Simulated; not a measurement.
# How far is this Ba₃B₂ from the hull?

Method: DFT PBE, scalar-relativistic, plane waves, PAW. Settings: cutoff 420 eV, Γ-centred meshes spaced at most about 0.3 Å⁻¹, and about 0.25 Å⁻¹ or finer for metals (2π included), Gaussian smearing. No spin polarisation.

Energies over the elements count from the elements' standard structures at the same level, with no fitted energy shifts.

Temperature and zero-point effects are left out.

The competitors are the elements and 1 reference phase of this chemical system (from databases or known types: BaB6), relaxed at the same level; other known phases may be missing.

The candidate was reached from: random cell.

```
CELL_PARAMETERS angstrom
3.67557 2.12209 3.28061
-3.67557 2.12209 3.28061
0.00000 -4.24418 3.28061
ATOMIC_POSITIONS crystal
Ba 0.50000 0.50000 0.00000
Ba 0.00000 0.50000 0.50000
Ba 0.50000 0.00000 0.50000
B 0.91965 0.91965 0.91965
B 0.08035 0.08035 0.08035
```

Question: Where does it stand against these competitors?

Answer: Not stable. Its formation energy is 0.458 eV/atom. The lowest competing mixture at this composition is this:

| phase | space group | source | share of atoms | ΔE_f (eV/atom) |
| --- | --- | --- | --- | --- |
| Ba | - | element | 0.5333 | -0.0014 |
| BaB6 | Pm-3m (No. 221) | Materials Project | 0.4667 | -0.432 |

The lowest database cell of Ba (-0.0014) lies slightly below the reference, hence the non-zero entry.

The mixture lies at -0.202 eV/atom, and the candidate lies 0.66 eV/atom above it. The candidate matches no cell in the subsets of the Crystallography Open Database and the Materials Project at hand. A phase this far over the hull is unlikely to be made. It holds B–B pairs (shortest 1.58 Å).
